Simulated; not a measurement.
**Which starts lead to the lowest MgZn2TeSe2 cell?**

Computed with DFT PBE, scalar-relativistic, plane waves, PAW. Each cell gets a short relaxation within its symmetry: 420 eV, a coarse mesh through Γ, smearing of 0.15 eV, at most 16 steps to 0.08 eV/Å and 0.8 GPa. No spin polarisation. Energies are free energies per atom, good to about 0.1 eV/atom between metallic cells, end volumes are rough, and groups of ends are read at 0.1 Å.

The candidates are structure types from databases with the species swapped, cells proposed by chemical analogy and random cells on Wyckoff sites, with guessed sizes.

| # | made from | sites | V start (Å³/atom) |
| --- | --- | --- | --- |
| 1 | proposed by analogy (Cmc2_1) | Mg 4a; Zn 8b; Te 4a; Se 8b | 24.2 |
| 2 | YCr2Si2C cell (P4/mmm) | Mg 1b; Zn 2h; Te 1a; Se 2f | 21.0 |
| 3 | proposed by analogy (P3m1) | Mg 1a; Zn 1c, 1b; Te 1c; Se 1b, 1a | 24.3 |
| 4 | random sites (P3m1) | Mg 1a; Zn 1c, 1c; Te 1b; Se 1a, 1b | 28.0 |
| 5 | proposed by analogy (Imm2) | Mg 2a; Zn 4d; Te 2b; Se 4d | 24.2 |
| 6 | random sites (P-4m2) | Mg 1d; Zn 2g; Te 1b; Se 2f | 27.8 |
| 7 | random sites (P6/mmm) | Mg 1a; Zn 2e; Te 1b; Se 2d | 23.0 |
| 8 | random sites (P6/mmm) | Mg 1b; Zn 2c; Te 1a; Se 2d | 24.3 |
| 9 | Li2MgCdP2 cell (P-4m2) | Mg 1a; Zn 1b, 1d; Te 1c; Se 2g | 24.3 |
| 10 | Ba2CuSeO2 cell (P4/mmm) | Mg 1b; Zn 2h; Te 1a; Se 2e | 21.3 |
| 11 | proposed by analogy (P-3m1) | Mg 1a; Zn 2d; Te 1b; Se 2d | 21.8 |
| 12 | random sites (Cmmm) | Mg 2d; Zn 4l; Te 2a; Se 4k | 25.6 |
| 13 | random sites (I4/mmm) | Mg 2a; Zn 4c; Te 2b; Se 4e | 22.6 |
| 14 | Cr2S2BrCl cell (Pmm2) | Mg 1d; Zn 1b, 1c; Te 1a; Se 1d, 1a | 23.3 |
| 15 | random sites (R-3m) | Mg 3b; Zn 6c; Te 3a; Se 6c | 26.1 |
| 16 | Hf2CoCuSn2 cell (P3m1) | Mg 1a; Zn 1b, 1b; Te 1c; Se 1c, 1a | 21.5 |
| 17 | random sites (P3m1) | Mg 1b; Zn 1c, 1b; Te 1b; Se 1c, 1a | 25.2 |
| 18 | random sites (Cmmm) | Mg 2d; Zn 4g; Te 2c; Se 4k | 23.7 |
| 19 | LiCeCu2P2 cell (P-3m1) | Mg 1a; Zn 2d; Te 1b; Se 2d | 20.0 |
| 20 | NdB2Rh2C cell (I4/mmm) | Mg 2a; Zn 4d; Te 2b; Se 4e | 20.8 |
| 21 | CeB2Ru2Rh cell (Cmmm) | Mg 2a; Zn 4f; Te 2c; Se 4i | 21.2 |
| 22 | TbNi2B2C cell (I4/mmm) | Mg 2a; Zn 4e; Te 2b; Se 4d | 20.1 |
| 23 | random sites (P4mm) | Mg 1a; Zn 2c; Te 1a; Se 2c | 26.3 |
| 24 | random sites (Cmmm) | Mg 2b; Zn 4f; Te 2d; Se 4j | 25.8 |
| 25 | random sites (P4/mmm) | Mg 1b; Zn 2f; Te 1c; Se 2e | 27.5 |
| 26 | proposed by analogy (I-4m2) | Mg 2a; Zn 4e; Te 2d; Se 4f | 24.3 |
| 27 | LiSmCu2P2 cell (P-3m1) | Mg 1b; Zn 2d; Te 1a; Se 2d | 20.4 |
| 28 | YB2Pd2C cell (I4/mmm) | Mg 2b; Zn 4e; Te 2a; Se 4d | 21.7 |
| 29 | CeAlCu2Ni2 cell (Cmmm) | Mg 2c; Zn 4i; Te 2a; Se 4f | 22.1 |
| 30 | random sites (P6/mmm) | Mg 1b; Zn 2d; Te 1a; Se 2c | 27.5 |

Q: What does the screen give?

A: The lowest end has space group I-4m2 (No. 119) and 26.6 Å³/atom; only candidate 26 reaches it. The lowest start before relaxing, candidate 26, is that one. 2 other ends lie within 0.1 eV/atom of it, so the top isn't resolved yet.

| # | E start (eV/atom) | E end (eV/atom) | end group | V end (Å³/atom) | finished | same end as |
| --- | --- | --- | --- | --- | --- | --- |
| 26 | 0.06 | 0.00 | I-4m2 | 26.6 | yes | - |
| 1 | 0.22 | 0.02 | Cmc2_1 | 26.6 | yes | - |
| 5 | 0.14 | 0.03 | Imm2 | 26.8 | yes | - |
| 3 | 0.23 | 0.12 | P3m1 | 27.1 | yes | - |
| 11 | 0.25 | 0.22 | P-3m1 | 21.6 | yes | - |
| 16 | 1.00 | 0.29 | P3m1 | 27.9 | stopped early | - |
| 17 | 1.19 | 0.31 | P3m1 | 26.4 | stopped early | - |
| 27 | 0.79 | 0.33 | P-3m1 | 21.8 | yes | - |
| 19 | 1.08 | 0.33 | P-3m1 | 21.8 | yes | 27 |
| 9 | 0.90 | 0.37 | P-4m2 | 30.1 | yes | - |
| 20 | 4.73 | 0.38 | I4/mmm | 27.5 | stopped early | - |
| 14 | 1.05 | 0.39 | Pmm2 | 22.3 | stopped early | - |
| 4 | 0.55 | 0.44 | P3m1 | 24.0 | yes | - |
| 23 | 1.07 | 0.45 | P4mm | 28.0 | yes | - |
| 21 | 1.25 | 0.49 | Cmmm | 25.4 | yes | - |
| 8 | 0.65 | 0.52 | P6/mmm | 21.8 | yes | - |
| 28 | 3.05 | 0.53 | I4/mmm | 27.1 | yes | - |
| 22 | 2.43 | 0.53 | I4/mmm | 27.0 | yes | 28 |
| 25 | 0.56 | 0.55 | P4/mmm | 25.7 | yes | - |
| 24 | 3.10 | 0.58 | Cmmm | 29.4 | stopped early | - |
| 18 | 2.63 | 0.59 | Cmmm | 25.6 | yes | - |
| 6 | 1.05 | 0.63 | P-4m2 | 25.2 | yes | - |
| 10 | 1.82 | 0.68 | P4/mmm | 24.5 | yes | - |
| 12 | 7.13 | 0.68 | P4/mmm | 24.4 | yes | - |
| 29 | 0.87 | 0.75 | Cmmm | 22.7 | yes | - |
| 30 | 1.03 | 0.89 | P6/mmm | 23.8 | yes | - |
| 15 | 1.02 | 0.92 | R-3m | 22.2 | yes | - |
| 2 | 1.79 | 0.95 | P4/mmm | 28.4 | yes | - |
| 13 | 1.27 | 0.96 | I4/mmm | 27.4 | yes | - |
| 7 | 2.97 | 1.34 | P6/mmm | 40.6 | yes | - |

Energies count from the lowest end; groups are read at 0.1 Å. Cells stopped early, at the step cap or the time limit, are upper bounds. Ends are matched loosely, so a merged end can be a slightly distorted copy, and ends listed apart can be strained forms of one structure.

Spin–orbit coupling, which can matter for Te, is left out. The runs shown took about 26 CPU minutes on Arm Neoverse V2, a shared host. Some structure types and database cells were kept out of the candidates from the start, so a known form may be missing.
